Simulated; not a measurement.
**Computed scan of one atom of the cell: VN (rock salt)**

VN (rock salt)

```xyz
2
Lattice="0.0000 2.0514 2.0514 2.0514 0.0000 2.0514 2.0514 2.0514 0.0000" Properties=species:S:1:pos:R:3 pbc="T T T"
N      0.0000     0.0000     0.0000
V      2.0514     2.0514     2.0514
```

In each cell atom 1 (N, nearest neighbour V at 2.051 Å; its periodic images, 2.9 Å or more away, move with it) moves by s·(0.000, 0.000, 1.000) (towards the nearest neighbour), the rest being held.

Level of theory: r2SCAN (plane waves to 500 eV, PAW, scalar-relativistic). k mesh 16×16×16 (Γ-centred), Fermi-Dirac smearing 0.05 eV. E stands for the smeared free energy. Compression counts positive. Left out: 2 of 11 points, with atoms too close for the PAW data. With partly filled bands, energies and forces of such displacements shift with the k mesh and the smearing. F∥ is the force on the atom along that direction. On this mesh the relaxed cell isn't quite at rest: it carries a pressure of -0.7 GPa (compression positive) at the zero of the scan. Relaxed VN ends ferromagnetic. VN was relaxed with its symmetry unable to fall. Other magnetic orders were not checked, so this need not be the ground state. ΔE is measured from the undisplaced structure.

```tsv
s (Å)	ΔE (meV/cell)	P (GPa)	F∥ (eV/Å)
-0.328	471	19.5	3.830
-0.246	231	10.2	2.215
-0.164	90	3.9	1.236
-0.082	20	0.4	0.518
0.000	0	-0.7	0.000
0.082	20	0.4	-0.518
0.164	90	3.9	-1.236
0.246	231	10.2	-2.215
0.328	471	19.5	-3.830
```

Summary:

- Energy at s = 0.328 Å: 471 meV/cell
- Force along the line at s = -0.328 Å: 3.83 eV/Å
- Symmetry of the curve: even: the same for both signs
- Shape of the curve: a single well with its minimum at or next to zero displacement
- Force constant k = d²E/ds² at s = 0 (finite differences): 5.91 eV/Å²
- Harmonic estimate at the end of the scan: ½ks² = 318 meV/cell against the computed 471 meV/cell, so the well is stiffer than harmonic there
- Zone-centre optical wavenumber from k: 382 cm⁻¹

(For displaced atoms, the force is minus the slope of the energy, and its curvature is a force constant, which sets phonon frequencies.)
